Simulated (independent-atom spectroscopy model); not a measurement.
X-ray reflectivity of CdTe / Al / ZnSe / SrTiO₃

Model calculation of the specular X-ray reflectivity by Parratt recursion with Névot-Croce roughness and Henke factors; no beam divergence or background; θ is the grazing angle of incidence, not 2θ. Photon energy 8047.8 eV; layers from the top.

| layer | density (g/cm³) | thickness (nm) | roughness of its top (nm) |
| --- | --- | --- | --- |
| CdTe | 5.54 | 13.3 | 0.59 |
| Al | 2.34 | 4.79 | 0.84 |
| ZnSe | 4.85 | 35.8 | 0.78 |
| SrTiO₃ | 5.12 | substrate | 0.18 |

| θ (°) | log₁₀ R |
| --- | --- |
| 0.07 | -0.02 |
| 0.09 | -0.03 |
| 0.11 | -0.04 |
| 0.13 | -0.05 |
| 0.15 | -0.06 |
| 0.17 | -0.07 |
| 0.19 | -0.08 |
| 0.21 | -0.09 |
| 0.23 | -0.11 |
| 0.25 | -0.14 |
| 0.27 | -0.20 |
| 0.29 | -0.50 |
| 0.31 | -0.48 |
| 0.33 | -0.41 |
| 0.35 | -0.59 |
| 0.37 | -0.71 |
| 0.39 | -0.87 |
| 0.41 | -1.28 |
| 0.43 | -1.70 |
| 0.45 | -2.22 |
| 0.47 | -2.92 |
| 0.49 | -2.01 |
| 0.51 | -1.81 |
| 0.53 | -1.79 |
| 0.55 | -1.70 |
| 0.57 | -1.68 |
| 0.59 | -1.81 |
| 0.61 | -2.03 |
| 0.63 | -2.18 |
| 0.65 | -2.36 |
| 0.67 | -2.78 |
| 0.69 | -3.32 |
| 0.71 | -3.09 |
| 0.73 | -3.03 |
| 0.75 | -3.04 |
| 0.77 | -2.82 |
| 0.79 | -2.70 |
| 0.81 | -2.79 |
| 0.83 | -2.95 |
| 0.85 | -2.95 |

The reflectivity stays below one half from 0.29° on. Away from its ends the grid shows 3 minima deeper than 0.02 in log₁₀ R, and log₁₀ R is -2.9 at 0.85°.
